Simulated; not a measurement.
The relaxed structure here is a generated cell of SiNi: the first start was made by placing the elements on the sites of a structure type, and the end was not matched to a known phase here, so it may be hypothetical. Known forms of SiNi include space group No. 62.

One stationary structure of SiNi. Method: PBEsol (plane waves to 420 eV, PAW, scalar-relativistic).

```cif
data_Ni3Si3
_chemical_formula_sum 'Ni3 Si3'
_space_group_name_H-M_alt 'P 1'
_space_group_IT_number 1
_cell_length_a 4.79509
_cell_length_b 4.79509
_cell_length_c 3.78540
_cell_angle_alpha 90.000
_cell_angle_beta 90.000
_cell_angle_gamma 120.000
loop_
_space_group_symop_operation_xyz
  'x, y, z'
loop_
_atom_site_label
_atom_site_type_symbol
_atom_site_fract_x
_atom_site_fract_y
_atom_site_fract_z
_atom_site_occupancy
Ni1 Ni 0.50000 0.00000 0.00000 1
Ni2 Ni 0.50000 0.50000 0.00000 1
Ni3 Ni 0.00000 0.50000 0.00000 1
Si1 Si 0.00000 0.00000 0.00000 1
Si2 Si 0.33333 0.66667 0.50000 1
Si3 Si 0.66667 0.33333 0.50000 1
```

Q: Determine the symmetry and give the standard cell with its independent sites.

A: Space group P6/mmm (No. 191); a = b = 4.795 Å, c = 3.785 Å, α = β = 90.00°, γ = 120.00°

```tsv
atom	site	symmetry	x	y	z
Ni	3f	mmm	0.0000	0.5000	0.0000
Si	1a	6/mmm	0.0000	0.0000	0.0000
Si	2d	-6m2	0.3333	0.6667	0.5000
```

This is the AFLOW prototype AB_hP6_191_f_ad (B35, as in CoSn).

Q: Give the shortest distances between elements (the closest pairs, up to four, under 3.6 Å).

A: Ni–Si 2.34 Å; Ni–Ni 2.40 Å; Si–Si 2.77 Å.

- Volume per atom = 12.56 Å³
- Band gap = zero (metallic)
- Density of states at the Fermi level = about 0.44 states/eV/atom (0.05 eV Fermi–Dirac broadening, 11×11×12 k-mesh)
- Magnetic moment = zero (the starting moments vanished)

No spin polarisation in the result: the starting moments vanished. A magnetic state may lie lower.

The run could not lose the symmetry of its start, so the end can be a saddle point.

All atoms sit on sites fixed by symmetry, so only the cell could relax.
